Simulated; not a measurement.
Relaxed-ion elastic tensor of Ru$_{3}$W (Cu3Au type, space group No. 221) in GPa (Voigt order), plane-wave PAW PBEsol; density 14.54 g/cm³, 13.91 Å³ per atom.

```tsv
	1	2	3	4	5	6
1	501	260	260	0.0	0.0	0.0
2	260	501	260	0.0	0.0	0.0
3	260	260	501	0.0	0.0	0.0
4	0.0	0.0	0.0	246	0.0	0.0
5	0.0	0.0	0.0	0.0	246	0.0
6	0.0	0.0	0.0	0.0	0.0	246
```

Question: Is the crystal mechanically stable?

Answer: Yes: the smallest eigenvalue of C is 241 GPa.

Question: Work out the Voigt, Reuss and Hill averages.

Answer: K_V = 340, K_R = 340, K_H = 340; G_V = 196, G_R = 174, G_H = 185 GPa.

Question: Give Young's modulus, Poisson's ratio, Pugh's ratio and the universal anisotropy index.

Answer: E = 9KG/(3K + G) = 469 GPa; ν = 0.27; K/G = 1.84 (near the Pugh limit of 1.75, no verdict); A_U = 5G_V/G_R + K_V/K_R − 6 = 0.63.

Question: Estimate the sound speeds and the Debye temperature.

Answer: v_l = √((K + 4G/3)/ρ) = 6350 m/s, v_t = √(G/ρ) = 3560 m/s, mean 3970 m/s; Θ = (h/k)(3n/4πV)^(1/3) v_m = 491 K.

Question: Give the Zener ratio and Young's modulus along [100], [110] and [111].

Answer: A = 2C44/(C11 − C12) = 2.04; 1/E = S11 − 2(S11 − S12 − S44/2)Γ with Γ = 0, 1/4, 1/3 gives 324, 491, 594 GPa.

Space group Pm-3m (Cu3Au type). A made-up cell: these elements were put on the sites of a structure type; neither database checked (COD, Materials Project) lists it. Whether it is the stable phase at ambient conditions was not checked. The cell was relaxed with PBEsol under the symmetry of its start; its stability against distortions is not shown here. No spin polarisation was allowed. As this level gives no gap, shear constants depend on the k-mesh and smearing (Fermi–Dirac, 0.1 eV here). Scalar-relativistic: spin–orbit coupling is off unless named, which matters more the heavier the elements.

Potentials: the earlier of the program's two PAW sets. The files were generated under PBE; for other functionals the program regenerates the frozen cores, and for LDA and PBEsol the local potential too.
